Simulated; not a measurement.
C in space group P6_222 (No. 180; C on 3c) at seven volumes, plane-wave PAW PBE, shape and atoms relaxed at each. One row is withheld.

| V (Å³/atom) | P (GPa) | gap on the k-mesh (eV) |
|---|---|---|
| 4.994 | 48.27 | 1.74 |
| 5.158 | 29.77 | 1.81 |
| 5.323 | 13.80 | 1.88 |
| 5.487 | 0.00 | 1.94 |
| 5.652 | -11.91 | 1.99 |
| 5.817 | -22.19 | 2.04 |
| 5.981 | ? | ? |

Problem. Fit the shown pressures and predict the withheld one.

Solution. P = (3/2)B₀(x^(7/2) − x^(5/2))[1 + (3/4)(B′ − 4)(x − 1)] with x = (V₀/V)^(2/3). Least squares on the six rows gives V₀ = 5.487 Å³/atom, B₀ = 426 GPa, B′ = 3.90. At V = 5.981, x = 0.9441 and P = -31.04 GPa. The run itself gave -31.04 GPa.

Problem. Do the same for the gap.

Solution. A parabola in y = ln(V/V₀) gives E_g = 1.94 + (1.9)y + (-3)y² eV; at y = 0.0862 that is 2.08 eV. The run gave 2.09 eV.

The start of the workflow was typed in or built on a structure type; neither database checked (COD, Materials Project) lists it. It is not the phase usual at ambient conditions (space group No. 194, 227). The PBE relaxation kept the symmetry of its start; whether a distortion lowers the energy is not shown.

Potentials: the later of the program's two PAW sets.
